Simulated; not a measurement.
VBr2 (nearly CdI2 type, C2/m), r²SCAN+D4 (plane waves, PAW), all energies at zero smearing, with the estimated change up to a 700 eV cutoff added, with one set of potentials and settings (totals compare only within such a set). Cell of 6 atoms (2 V, 4 Br): -17013.933 eV.

```
element             reference phase  E (eV/atom)
-------  --------------------------  -----------
V        Im-3m, 1 atoms in the cell   -2917.1775
Br        Cmce, 4 atoms in the cell   -2792.9529
```

Formation energy per atom, worked out: (-17013.933 − 2×(-2917.1775) − 4×(-2792.9529))/6 = -1.294 eV/atom (-125 kJ per mol of atoms), at 0 K, without zero-point energy or fitted corrections.

The first step of the workflow began from a Materials Project structure, measured or hypothetical; the Crystallography Open Database copy checked does not list it. Whether it is the stable phase at ambient conditions was not checked. The cell lies within 0.15 Å of space group P-3m1 (CdI2 type), so the lower symmetry may be a remainder of the relaxation or due to the spin order. Symmetry was held in the r²SCAN+D4 relaxation, as lowered by the spin order; whether a distortion lowers the energy is not shown. Magnetic state: antiferromagnetic, chosen from 4 collinear starts compared on coarse meshes (ties went to the first, and starts can fall back to one state), not a proven ground state. Other orbital occupations within this spin state were not tried. No Hubbard U is applied. The references are the lowest solids computed at this level, not always the standard phases.

Potentials: the later of the program's two PAW sets.
